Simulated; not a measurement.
Calculated with an electronic-structure code: RbScI3, settings compared

Run with:

```bash
dft run input.yaml --threads 1 --pin off --max-ram 2560MiB --backend cpu --events-out ev --progress --plain --runs-dir out
```

input.yaml:

```yaml
crystal:
  lattice:
    - [4.145756, 7.18066, 0.0]
    - [-4.145756, 7.18066, 0.0]
    - [0.0, 0.0, 6.913676]
  atoms:
    - { symbol: Rb, position: [0.3333, 0.3334, 0.25] }
    - { symbol: Rb, position: [0.6666, 0.6667, 0.75] }
    - { symbol: I, position: [0.169, 0.662, 0.75] }
    - { symbol: I, position: [0.338, 0.831, 0.25] }
    - { symbol: I, position: [0.169, 0.169, 0.75] }
    - { symbol: I, position: [0.831, 0.338, 0.25] }
    - { symbol: I, position: [0.662, 0.169, 0.75] }
    - { symbol: I, position: [0.831, 0.831, 0.25] }
    - { symbol: Sc, position: [0.0, 0.0, 0.0] }
    - { symbol: Sc, position: [0.0, 0.0, 0.5] }
  symmetry: { tolerance: 0.0003 }
kpoints:
  mp_grid: { grid: [3, 3, 3], shift: [0, 0, 0] }
magnetization:
  spin_polarized: false
scf:
  occupations: { method: fermi_dirac, width: 0.0455 }
hamiltonian:
  pseudopotentials: { kind: paw }
  xc: pbesol
basis:
  ecutwfc: 420
output:
  forces: true
  stress: true
  eigenvalues: true
  write_density: true
  write_potential: true
  elf: true
  volumetric_format: npy
```

Origin of the cell: a known structure type with other elements, at an estimated volume, so it need not be a known compound.

Output of this run (shortened):

```
Warning: the atoms were moved onto the symmetric positions of the space group found under crystal.symmetry.tolerance 3.0e-4 (fractional; no operation is sought that the atoms, as they stand i […]
Pseudopotentials: kind: paw
Pseudopotential: Rb, paw, valence charge 9, recommended cutoff 420 eV (normal), Rb.paw
Pseudopotential: I, paw, valence charge 17, recommended cutoff 420 eV (normal), I.paw
Pseudopotential: Sc, paw, valence charge 11, recommended cutoff 420 eV (normal), Sc.paw
Functional definition: PBEsol
  exchange = pbesol_x
  correlation = pbesol_c
Crystal: 10 atoms, lattice volume = 411.630 Å³
Basis set: ecut = 420 eV, 8045 PW (Γ), exchange–correlation on 120×120×96 points (8 copies of the dense FFT grid, shifted against one another)
Bands: 86, of which v1, the nominal top of the filled ones, is band 71 counted from 1 (70 counted from 0)
Symmetry: 24 space group operations
Space group: P63/mmc (ITA 194), of the structure as read, at distance tolerance 2.2e-3 Å
k-points: 6 of 27
[… 9 lines left out …]
Initial density: superposition of atomic densities (neutral atoms: chi_scale 0, normalization atom), corrected by the library's trained network
Functional: x = pbesol(κ = 0.804, μ = 0.123457), c = pbesol(β = 0.046)
SCF iter   1: F=—  HF=-55263.132149 eV  Δρ=6.07e-3  dr2=1.22e-1  defer=2
SCF iter   2: F=—  HF=-55263.099795 eV  Δρ=3.33e-3  dr2=2.27e-2  defer=17
SCF iter   3: F=—  HF=-55263.092979 eV  Δρ=6.95e-4  dr2=2.96e-3  defer=17
SCF iter   4: F=—  HF=-55263.092617 eV  Δρ=2.13e-4  dr2=1.74e-4  defer=17
SCF iter   5: F=—  HF=-55263.092607 eV  Δρ=1.15e-4  dr2=7.79e-5  defer=17
SCF iter   6: F=—  HF=-55263.092828 eV  Δρ=2.89e-5  dr2=4.92e-6  defer=17
SCF iter   7: F=—  HF=-55263.092827 eV  Δρ=1.49e-5  dr2=1.17e-6  defer=17
SCF iter   8: F=—  HF=-55263.092827 eV  Δρ=6.56e-6  dr2=2.49e-7  defer=17
SCF iter   9: F=-55263.092827 eV  HF=-55263.092827 eV  Δρ=1.89e-6  dr2=7.78e-9
SCF 1 converged in 9 iterations: F = -55263.092827 eV  dr2 = 7.78e-9
SCF converged after 9 iterations
Free energy (F): -55263.092827 eV
Harris-Foulkes:  -55263.092827 eV  (|F-HF|=2.02e-9)
Internal energy: -55263.051590 eV  (E = F + TS)
E sigma→0 (E₀):  -55263.072209 eV
Entropy (-TS):   -0.041237 eV (-4.124 meV/atom)
Fermi energy:    7.244468 eV
--- Per-component energies (eV) ---
  E_band       = -2933.881780
  E_kinetic    = 2041.632558
  E_local      = -17142.016083  (includes V_loc(G=0)·N_el)
  E_nonlocal   = -12.027356
  E_hartree    = 8147.106823
  E_xc         = -1227.113227
  E_vxc        = -1298.809782  (∫ρ·V_xc dr)
  E_paw        = -35425.790605  (= ΣΔE_a)
  E_vpaw       = -2816.867279  (= ΣTr[D̂ρ^β])
  E_aug_tail   = 0.000135  (compensation charges beyond the density's cutoff)
  E_ewald      = -11647.822080
  E_core_change = 2.978244  (= ΣΔE_core)
  E_smearing   = -0.041237  (= −TS)
  Σ components = -55263.092827   (vs F -55263.092827, Δ=0.00e0)
--- Forces (eV/Å), atoms counted from 1 ---
  atom   1  Rb     0.000000     0.000000     0.000000
  atom   2  Rb     0.000000    -0.000000     0.000000
[… 3 lines left out …]
  atom   6  I      0.213025    -0.122990     0.000000
  atom   7  I      0.213025     0.122990     0.000000
  atom   8  I     -0.000000     0.245980     0.000000
  atom   9  Sc     0.000000    -0.000000     0.000000
  atom  10  Sc     0.000000    -0.000000     0.000000
  max |Σ_I F_I| component: 8.44e-17 eV/Å
--- Stress (GPa, compression-positive) ---
       -1.184391      -0.000000      -0.000000
        0.000000      -1.184391       0.000000
       -0.000000       0.000000      -2.416738
  P = ⅓ Tr σ = -1.5952 GPa (-15.952 kbar)
```

The same input was run again with these changes:

1. `hamiltonian.xc` pbesol → lda; `kpoints.mp_grid.grid` [3, 3, 3] → [2, 2, 2]
2. `hamiltonian.xc` pbesol → revpbe; `crystal.symmetry` { tolerance: 0.0003 } → { detect: false }
3. `hamiltonian.xc` pbesol → lda; `scf.convergence.dr2_threshold` default → 0.0001; `crystal.symmetry` { tolerance: 0.0003 } → { detect: false }
4. `hamiltonian.hubbard` default → { sites: [{ species: Sc, l: d, u_eff: 40.0 }] }; `scf.max_iter` default → 75

| run | end | SCF iterations | P (GPa) | max force component (eV/Å) | moment (μB) | ΔE(σ→0) (meV/atom) |
| --- | --- | --- | --- | --- | --- | --- |
| base | converged | 9 | -1.60 | 0.246 | – | 0 |
| 1 | converged | 9 | -2.72 | 0.368 | – | – |
| 2 | converged | 7 | 0.79 | 0.025 | – | – |
| 3 | converged | 6 | -2.72 | 0.354 | – | – |
| 4 | converged | 8 | 9.82 | 2.915 | – | – |

Energies are compared only where functional, datasets, charge and starting cell are the same.

Not properties of the system: run 1 (too coarse or loose: `kpoints.mp_grid.grid` = [2, 2, 2]), run 3 (too coarse or loose: `scf.convergence.dr2_threshold` = 0.0001), run 4 (an enormous U).

Caveats of the base run: no spin-orbit coupling, though heavy elements are present; the k mesh is coarse if the cell is a metal.

Run 2: forces of this functional can be a tenth off on datasets made under PBE.
Run 3: the SCF threshold is loose for forces.

The base run took 16 s of wall time on 1 CPU thread(s) of a shared host, from the program's own first density.
